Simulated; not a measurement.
**Calculated with an electronic-structure code: YbMgSnGe$_{2}$Ru$_{2}$Au, settings compared**

Launch command:

```bash
dft run input.yaml --threads 1 --pin off --max-ram 2560MiB --backend cpu --events-out ev --progress --plain --runs-dir out
```

The input file (plane waves):

```yaml
crystal:
  lattice:
    - [4.409228, -0.009519, 0.010073]
    - [2.214682, -4.659299, 0.004743]
    - [0.019173, 0.000529, 8.403438]
  atoms:
    - { symbol: Ge, position: [0.908315, 0.65407, 0.270819] }
    - { symbol: Ge, position: [0.101279, 0.251946, 0.360003] }
    - { symbol: Ru, position: [0.282282, 0.848574, 0.152951] }
    - { symbol: Ru, position: [0.668387, 0.002005, 0.463299] }
    - { symbol: Yb, position: [0.573777, 0.205424, 0.085367] }
    - { symbol: Sn, position: [0.80837, 0.302021, 0.66367] }
    - { symbol: Au, position: [0.164904, 0.619503, 0.769145] }
    - { symbol: Mg, position: [0.528103, 0.913553, 0.838603] }
kpoints:
  mp_grid: { grid: [5, 4, 2], shift: [0.0, 0.0, 0.0] }
magnetization:
  spin_polarized: false
scf:
  occupations: { method: fermi_dirac }
hamiltonian:
  pseudopotentials: { kind: paw }
  xc: r2scan
basis:
  ecutwfc: 500
output:
  forces: true
  stress: true
  eigenvalues: true
```

Origin of the cell: two films stacked, so it need not be a known compound.

The smearing width isn't typed, so it takes its default of 0.1 eV.

Output of this run (shortened):

```
Pseudopotentials: kind: paw
Pseudopotential: Ge, paw, valence charge 14, recommended cutoff 500 eV (meta_gga), Ge.paw
Pseudopotential: Ru, paw, valence charge 16, recommended cutoff 500 eV (meta_gga), Ru.paw
Pseudopotential: Yb, paw, valence charge 24, recommended cutoff 500 eV (meta_gga), Yb.paw
Pseudopotential: Sn, paw, valence charge 14, recommended cutoff 500 eV (meta_gga), Sn.paw
Pseudopotential: Au, paw, valence charge 19, recommended cutoff 500 eV (meta_gga), Au.paw
Pseudopotential: Mg, paw, valence charge 10, recommended cutoff 500 eV (meta_gga), Mg.paw
Functional definition: r2SCAN
  exchange = r2scan_x(k0 = k0, k1 = k1, a1 = a1)
  correlation = r2scan_c
Crystal: 8 atoms, lattice volume = 172.461 Å³
[… 23 lines left out …]
Initial density: superposition of atomic densities (neutral atoms: chi_scale 0, normalization atom), corrected by the library's trained network
Functional: x = r2scan, c = r2scan; τ floored in thin density (d = 2e-4 eV/Å³)
SCF iter   1: F=—  HF=-55318.750699 eV  Δρ=2.65e-2  dr2=1.20e0  dr2_τ=5.19e-2  defer=12
SCF iter   2: F=—  HF=-55341.054518 eV  Δρ=8.83e-1  dr2=1.51e3  dr2_τ=1.83e0  defer=47  recentre
SCF iter   3: F=—  HF=-55318.809526 eV  Δρ=2.46e-2  dr2=1.01e0  dr2_τ=3.14e-2
SCF iter   4: F=—  HF=-55318.786274 eV  Δρ=2.24e-2  dr2=8.61e-1  dr2_τ=3.95e-3
SCF iter   5: F=—  HF=-55318.731951 eV  Δρ=1.67e-2  dr2=4.92e-1  dr2_τ=2.44e-3  defer=2
[… 8 lines left out …]
SCF iter  14: F=—  HF=-55318.688144 eV  Δρ=8.00e-5  dr2=1.12e-5  dr2_τ=2.79e-7  defer=44
SCF iter  15: F=—  HF=-55318.688252 eV  Δρ=6.74e-5  dr2=8.63e-6  dr2_τ=3.89e-8  defer=44
SCF iter  16: F=—  HF=-55318.688252 eV  Δρ=1.60e-5  dr2=4.50e-7  dr2_τ=7.24e-9  defer=44
SCF iter  17: F=—  HF=-55318.688252 eV  Δρ=1.83e-5  dr2=6.42e-7  dr2_τ=1.77e-9  defer=44
SCF iter  18: F=-55318.688252 eV  HF=-55318.688252 eV  Δρ=6.42e-6  dr2=8.11e-8  dr2_τ=2.87e-10
SCF 1 converged in 18 iterations: F = -55318.688252 eV  dr2 = 8.11e-8
SCF converged after 18 iterations
Free energy (F): -55318.688252 eV
Harris-Foulkes:  -55318.688252 eV  (|F-HF|=1.11e-7)
Internal energy: -55318.463922 eV  (E = F + TS)
E sigma→0 (E₀):  -55318.576087 eV
Entropy (-TS):   -0.224331 eV (-28.041 meV/atom)
Fermi energy:    12.194665 eV
--- Per-component energies (eV) ---
  E_band       = -1412.050679
  E_kinetic    = 2487.030012
  E_local      = -20012.337751  (includes V_loc(G=0)·N_el)
  E_nonlocal   = 2209.152633
  E_hartree    = 8467.535442
  E_xc         = -1288.807292
  E_vxc        = -1353.382137  (∫ρ·V_xc dr)
  E_paw        = -32575.121539  (= ΣΔE_a)
  E_vpaw       = -1768.780957  (= ΣTr[D̂ρ^β])
  E_aug_tail   = 0.000932  (compensation charges beyond the density's cutoff)
  E_vtau       = 91.220799  (kinetic-family band-sum trace: ∫τ·v_τ [+ j·A + Jᵃ·Aᵃ] dr)
  E_ewald      = -14604.504910
  E_core_change = -1.411448  (= ΣΔE_core)
  E_smearing   = -0.224331  (= −TS)
  Σ components = -55318.688252   (vs F -55318.688252, Δ=0.00e0)
--- Forces (eV/Å), atoms counted from 1 ---
  atom   1  Ge    -0.456619    -6.029503    -3.921219
[… 2 lines left out …]
  atom   4  Ru    -0.377949    -0.623226    -0.249838
  atom   5  Yb     1.395027    -2.129279     1.573895
  atom   6  Sn     0.858301    -0.388269     0.673959
  atom   7  Au    -0.101645     0.222469     0.360169
  atom   8  Mg    -1.372735     1.070951    -1.511184
  max |Σ_I F_I| component: 7.08e-5 eV/Å
--- Stress (GPa, compression-positive) ---
       -5.686515      -0.714969      -0.164104
       -0.714969      12.123392      -0.210434
       -0.164105      -0.210435      -0.567574
  P = ⅓ Tr σ = 1.9564 GPa (19.564 kbar)
```

The same input was run again with these changes:

1. `hamiltonian.hubbard` default → { sites: [{ species: Au, l: d, u_eff: 5.0 }], double_counting: fll }; `kpoints.mp_grid.grid` [5, 4, 2] → [2, 1, 1]
2. `kpoints.mp_grid.grid` [5, 4, 2] → [8, 6, 3]
3. `scf.n_extra_bands` default → 8; `basis.ecutrho_ratio` default → 12; `hamiltonian.pseudopotentials` { kind: paw } → { kind: nc }
4. `scf.convergence.dr2_threshold` default → 1.0e-14; `scf.max_iter` default → 80

```tsv
run	end	SCF iterations	P (GPa)	max force component (eV/Å)	gap on mesh (eV)	moment (μB)	ΔE(σ→0) (meV/atom)
base	converged	18	1.96	7.743	none	–	0
1	converged	23	5.19	7.947	–	–	–
2	converged	18	1.97	7.773	none	–	3.72
3	input refused	0	–	–	–	–	–
4	converged	27	1.96	7.743	none	–	0.00
```

Energies are compared only where functional, datasets, charge and starting cell are the same.

Not properties of the system: run 1 (too coarse or loose: `kpoints.mp_grid.grid` = [2, 1, 1]).

Caveats of the base run: f shells without a U or exact exchange are poorly placed; no spin polarisation, so a magnetic state may lie lower; no spin-orbit coupling, though heavy elements are present; the given cell is far from equilibrium, with atoms too close or a volume far off; the k mesh is coarse if the cell is a metal.

The base run ran for 110 s on 1 thread of AMD EPYC 7R43 64-Core Processor (Zen 3), with other jobs on the host, peak memory 1 GiB, from the program's own first density.
